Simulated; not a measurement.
TiRu (CsCl type)

```xyz
4
Lattice="6.0420 0.0000 0.0000 3.0210 3.0210 0.0000 0.0000 0.0000 3.0210" Properties=species:S:1:pos:R:3 pbc="T T T"
Ti     0.0000     0.0000     0.0000
Ti     3.0210     0.0000     0.0000
Ru     7.5525     1.5105     1.5105
Ru     4.5315     1.5105     1.5105
```

The atoms are displaced by Q × the pattern below (from a DFPT mode at M = (0.5, 0.5, 0.0), largest move 1; Q in Å), at fixed cell. It is one choice among 2 degenerate patterns. (q is in reciprocal vectors of the primitive cell; the cell shown is doubled to hold the pattern.)

```json
[
 {"atom": "Ti1", "x": "-0.601", "y": "0.000", "z": "0.000"},
 {"atom": "Ti2", "x": "0.601", "y": "0.000", "z": "0.000"},
 {"atom": "Ru3", "x": "0.000", "y": "-1.000", "z": "0.000"},
 {"atom": "Ru4", "x": "0.000", "y": "1.000", "z": "0.000"}
]
```

The numbers are results of LDA (plane waves to 420 eV, PAW, scalar-relativistic), not measurements. k mesh 15×15×15 (Γ-centred), Fermi-Dirac smearing 0.05 eV. E stands for the smeared free energy. With partly filled bands, energies and forces of such displacements shift with the k mesh and the smearing. TiRu is run without spin polarisation. TiRu was relaxed with its symmetry unable to fall. The zero of ΔE is the undisplaced structure.

```csv
Q (Å),ΔE (meV/cell)
-0.180,612
-0.120,272
-0.060,68
0.000,0
0.060,68
0.120,272
0.180,612
```

Q: Which DFPT wavenumber at M = (0.5, 0.5, 0.0) belongs to this mode?
A) 169 cm⁻¹
B) 208 cm⁻¹
C) 300 cm⁻¹

A: B, 208 cm⁻¹. The curvature of the scan gives 208 cm⁻¹

(A displaced cell: forces are minus the slopes of the energy, force constants its curvatures, and phonons follow from these.)
